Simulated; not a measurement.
Input:

BaHfO$_{3}$:
```
BaHfO3
1.0
    4.15809     0.00000     0.00000
    0.00000     4.15809     0.00000
    0.00000     0.00000     4.15809
Ba Hf O
1 1 3
Cartesian
  0.00000   0.00000   0.00000
  2.07905   2.07905   2.07905
  0.00000   2.07905   2.07905
  2.07905   2.07905   0.00000
  2.07905   0.00000   2.07905
```

This is the PBEsol-relaxed structure.

Problem. All from plane-wave PAW PBEsol, unless another level is named. Estimate the electron effective mass with spin–orbit coupling, band 1 of 2 at the edge.

Solution. 0.77 along [100], 0.58 along [110], 0.48 along [111] (mₑ).

Problem. Predict the electron effective mass with spin–orbit coupling, band 2 of 2 at the edge.

Solution. 0.33 along [100], 0.38 along [110], 0.44 along [111] (mₑ).

Problem. And the electron effective mass, band 1 of 3 at the edge?

Solution. 2.2 along [100], 0.63 along [110], 0.51 along [111] (mₑ).

Problem. Predict the weight of the valence-edge state by species (Voronoi cells).

Solution. O 98 %.

Space group Pm-3m (cubic perovskite). The PBEsol relaxation kept the symmetry of its start. No spin polarisation was allowed. Scalar-relativistic: spin–orbit coupling is off unless named, which matters more the heavier the elements.

Potentials: the earlier of the program's two PAW sets. The files were generated under PBE; for other functionals the program regenerates the frozen cores, and for LDA and PBEsol the local potential too.

Edges and masses are those of Kohn–Sham bands, whose gap is no quasiparticle gap.
